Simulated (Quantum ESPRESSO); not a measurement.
YScO$_{3}$ (P6₃/mmc) under strain

```
CELL_PARAMETERS angstrom
      3.59059     0.00000     0.00000
     -1.79529     3.10954     0.00000
      0.00000     0.00000    12.44424
ATOMIC_POSITIONS crystal
  Y  0.00000 0.00000 0.50000
  Y  0.00000 0.00000 0.00000
  Sc 0.66667 0.33333 0.75000
  Sc 0.33333 0.66667 0.25000
  O  0.66667 0.33333 0.58260
  O  0.33333 0.66667 0.41740
  O  0.33333 0.66667 0.08260
  O  0.66667 0.33333 0.91740
  O  0.00000 0.00000 0.75000
  O  0.00000 0.00000 0.25000
```
The cell was made here from a computed Materials Project entry: atoms relaxed in the unchanged cell (PBE without dispersion, pw.x of a modified build of Quantum ESPRESSO, symmetry kept). The parent is YScO3 in P6₃/mmc; whether this form has been observed was not checked. Stability against distortions was not tested. The run has no spin polarisation.

The last row's change in full: strained by +2 % along the unique axis and by -1 % across it, atoms relaxed (PBE, pw.x of Quantum ESPRESSO); the other rows go along the same path.

Method: field gradients by the PAW reconstruction of the field gradient on a scalar-relativistic PBE ground state (Quantum ESPRESSO, JTH datasets), 22.5 Ha, k-mesh 7×7×2 through Γ. Values are those of the named site's first atom. Cores are frozen. Against all-electron runs on small test molecules, this scheme's |Vzz| missed by −11 % on Sc, −2 to +6 % on O. Y had no test against all-electron runs.

```tsv
axial strain (%)	Vzz Y (a.u.)	Vzz Sc (a.u.)	Vzz O1 (a.u.)	Vzz O2 (a.u.)
-2	1.234	-0.720	-0.095	-0.254
0	1.144	-0.554	-0.054	-0.259
+2	1.039	-0.392	-0.012	-0.261
```

As single numbers, gradients under 0.02 a.u. lie near what cutoff and mesh leave (some 0.003 a.u. in our sweeps); these rows share cutoff and mesh counts, so their differences are steadier.
